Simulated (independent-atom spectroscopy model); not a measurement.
# Electron backscattering and penetration of ZrAlCo

Material: ZrAlCo, density 6.203 g/cm³ (from a DFT-relaxed cell). Monte Carlo simulation with 6000 electron tracks, free-atom Dirac elastic cross sections and the Joy-Luo stopping power; no straggling, secondaries or channelling.

Input settings:

```yaml
task: "sem"
elements: ["Zr", "Al", "Co"]
counts: [1, 1, 1]
density: 6.203   # g/cm^3
beam_energy: [3, 10, 15]   # keV
tilt: 0   # deg
```

Beam tilt 0° from the normal.

```csv
beam (keV),backscatter coefficient,mean exit energy / beam energy,depth holding 99 % of tracks (nm),median deposition depth (nm),radius holding 90 % of exits (nm)
3,0.31,0.69,73,23,37
10,0.31,0.69,480,150,260
15,0.30,0.69,910,290,500
```

Run: 1.3 s of CPU time on 1 thread of Intel(R) Xeon(R) Processor @ 2.60GHz (shared host), peak memory 0.87 GiB.
